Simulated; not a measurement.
Input:

TeMo:
```cif
data_Mo4Te4
_chemical_formula_sum 'Mo4 Te4'
_space_group_name_H-M_alt 'Fm-3m'
_space_group_IT_number 225
_space_group_name_Hall '-F 4 2 3'
_cell_length_a 5.56583
_cell_length_b 5.56583
_cell_length_c 5.56583
_cell_angle_alpha 90.000
_cell_angle_beta 90.000
_cell_angle_gamma 90.000
loop_
_atom_site_label
_atom_site_type_symbol
_atom_site_symmetry_multiplicity
_atom_site_Wyckoff_symbol
_atom_site_fract_x
_atom_site_fract_y
_atom_site_fract_z
_atom_site_occupancy
Mo1 Mo 4 a 0.00000 0.00000 0.00000 1
Te1 Te 4 b 0.50000 0.50000 0.50000 1
```
(The calculation used a cell of 2 atoms; values per cell refer to that cell.)

This is the PBE-relaxed structure.

Problem. All from PBE in a plane-wave PAW code, unless another level is named. Estimate the electronic character.

Solution. metallic (no gap).

Problem. And the formation energy from the elements (no fitted shifts)?

Solution. 0.91 eV/atom.

Problem. What about the density of states at the Fermi level?

Solution. 1.4 states/eV per atom (mean over ±0.08 eV).

Problem. And the gap with spin–orbit coupling?

Solution. none (metallic).

The start of the workflow was typed in or built on a structure type; neither database checked (COD, Materials Project) lists it. Its standing as an ambient phase is unchecked. The PBE relaxation kept the symmetry of its start; whether a distortion lowers the energy is not shown. No spin polarisation was allowed. Its formation energy is positive at this level, so the cell may be metastable or incomplete. The references are the lowest solids computed at this level, not always the standard phases. Scalar-relativistic: spin–orbit coupling is off unless named, which matters more the heavier the elements.

Potentials: the later of the program's two PAW sets.
